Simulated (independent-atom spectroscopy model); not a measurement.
# Ta₃SBr₇: electron backscattering and penetration

Material: Ta₃SBr₇, density 6.517 g/cm³ (from a DFT-relaxed cell). Monte Carlo simulation with 6000 electron tracks, free-atom Dirac elastic cross sections and the Joy-Luo stopping power; no straggling, secondaries or channelling.

Beam tilt 0° from the normal.

```tsv
beam (keV)	backscatter coefficient	mean exit energy / beam energy	depth holding 99 % of tracks (nm)	median deposition depth (nm)	radius holding 90 % of exits (nm)
5	0.37	0.72	170	51	87
7	0.38	0.72	290	84	150
20	0.40	0.74	1500	440	810
```

Run: 1.1 s of CPU time on 1 thread of Intel(R) Xeon(R) Processor @ 2.60GHz (shared host), peak memory 0.87 GiB.
